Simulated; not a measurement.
**KH: from a guess to a relaxed structure**

Level of theory: DFT PBE, scalar-relativistic, plane waves, PAW. Cutoff 420 eV, Gaussian smearing, Γ-centred meshes. The steps can't lower the symmetry of their start. No spin polarisation.

A trial structure of KH was built thus: random sheet by layer group and Wyckoff sites. Lengths were set from tabulated atomic sizes, so they are only a guess.

This is a two-dimensional sheet: the third axis spans vacuum and isn't periodic.

```
K H
1.0
     4.75991    0.00000    0.00000
    -2.37996    4.12221    0.00000
     0.00000    0.00000   15.00000
K H
1 1
Direct
  0.33333 0.66667 0.50014
  0.00000 0.00000 0.49986
```

Formation energies are uncorrected and refer to the elements' standard structures at the same level (H₂ as a molecule).

Question: Where does the relaxation end?

Answer: The symmetry stays p-6m2 (No. 78). The area per atom shrinks by 12.2 %, from 9.8 to 8.6 Å². The shortest distance goes from 2.75 Å (K–H) to 2.58 Å (K–H). The program sets the height of the box itself, so the height of the cell differs between start and end. In-plane cell: a = 4.461 Å, b = 4.461 Å, γ = 120.0°, thickness 0.00 Å between the outermost nuclei. K at height 0.00 Å has 3 H at 2.58 Å; H at height 0.00 Å has 3 K at 2.58 Å.

```cif
data_structure
_symmetry_space_group_name_H-M 'P 1'
_symmetry_Int_Tables_number 1
_cell_length_a 4.4605
_cell_length_b 4.4605
_cell_length_c 23.8087
_cell_angle_alpha 90.000
_cell_angle_beta 90.000
_cell_angle_gamma 120.000
_cell_volume 410.24
loop_
_atom_site_label
_atom_site_type_symbol
_atom_site_fract_x
_atom_site_fract_y
_atom_site_fract_z
_atom_site_occupancy
K1 K 0.33333 0.66667 0.31493 1
H1 H 0.00000 0.00000 0.31509 1
```

Question: How does it come out in energy, and is it a metal?

Answer: The formation energy is −0.042 eV/atom. The gap on the 6×6×1 mesh of the 2-atom cell is 2.99 eV.

It lies below the elements, which doesn't yet make it stable against other compounds or structures.

The last run used Gaussian smearing of 0.02 eV. Kohn–Sham gaps at this level usually fall short of measured ones. With hydrogen, zero-point motion can shift formation energies by some tens of meV/atom. Symmetry constrained the relaxation, so the result can be a saddle point. In all, the 3 runs took 33 s on 1 thread of Arm Neoverse V2, on a shared host.
